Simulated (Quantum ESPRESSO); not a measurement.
## Electric field gradients in PH8NF2 (changed cell)

```
CELL_PARAMETERS angstrom
      4.72725     0.00000     0.00000
     -2.36363     4.09392     0.00000
      0.00000     0.00000     8.00109
ATOMIC_POSITIONS crystal
  H  0.54515 0.09030 0.92141
  H  0.49552 0.50448 0.43046
  H  0.90970 0.45485 0.92141
  H  0.49552 0.99104 0.43046
  H  0.54515 0.45485 0.92141
  H  0.00896 0.50448 0.43046
  H  0.33333 0.66667 0.17471
  H  0.66667 0.33333 0.74774
  P  0.33333 0.66667 0.35925
  N  0.66667 0.33333 0.88035
  F  0.33333 0.66667 0.97525
  F  0.66667 0.33333 0.54748
```
The cell was made here from a computed Materials Project entry: one of 2 N replaced by P, cell and atoms relaxed (PBE without dispersion, pw.x of a modified build of Quantum ESPRESSO, symmetry kept). The parent is H4NF in P6₃mc; whether this form has been observed was not checked. The swapped cell is a model, not a known phase. Stability against distortions was not tested.

Computed: field gradients by the PAW reconstruction of the field gradient on a scalar-relativistic PBE ground state (Quantum ESPRESSO, JTH datasets), 30 Ha, k-mesh 6×6×3 through Γ.

| site | site symmetry | Vzz (a.u.) | η_Q | ∣C_Q∣ (MHz) |
|---|---|---|---|---|
| H1 (atoms 1, 3, 5) | m | 0.246 | 0.02 | 0.17 (²H) |
| H2 (atoms 2, 4, 6) | m | 0.106 | 0.02 | 0.071 (²H) |
| H3 (atom 7) | 3m | 0.071 | 0.00 | 0.048 (²H) |
| H4 (atom 8) | 3m | 0.205 | 0.00 | 0.14 (²H) |
| P (atom 9) | 3m | -0.059 | 0.00 | – |
| N (atom 10) | 3m | -0.090 | 0.00 | 0.43 (¹⁴N) |
| F1 (atom 11) | 3m | 0.076 | 0.00 | – |
| F2 (atom 12) | 3m | 0.291 | 0.00 | – |

Quadrupole moments taken as inputs (sizes, barn, from the tables of PySCF and pymatgen): ²H 0.00286, ¹⁴N 0.0204.

Convention: |Vzz| is the largest principal value, η_Q = (Vxx − Vyy)/Vzz, |C_Q| = |eQVzz/h|. Cores are frozen. Against all-electron runs on small test molecules, this scheme's |Vzz| missed by −3 to +1 % on H, under 1 % on N, −6 to +4 % (−29 % in KF) on F. P had no test against all-electron runs. The structure is static (0 K, no zero-point motion).
